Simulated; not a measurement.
AgI (zinc blende, F-43m), the unnamed program at the LDA level (PAW): ε∞ = 5.93, cell volume 63.95 Å³. Infrared-active transverse modes:

```json
[
 {"ω_TO (cm⁻¹)": "117.5", "oscillator strength S_xx (e²/amu)": "0.02389"}
]
```

### Question
Compute the static dielectric constant.

### Answer
Each mode adds (4.921e7/V) S/ω²: 1.33. So ε0 = 7.26.

### Question
What LO frequency does the Lyddane–Sachs–Teller relation give?

### Answer
ω_LO = ω_TO √(ε0/ε∞) = 130 cm⁻¹.

The cell was relaxed with LDA under the symmetry of its start. No spin polarisation was allowed. Scalar-relativistic: spin–orbit coupling is off unless named, which matters more the heavier the elements.

Potentials: the earlier of the program's two PAW sets. The files were generated under PBE; for other functionals the program regenerates the frozen cores, and for LDA and PBEsol the local potential too.
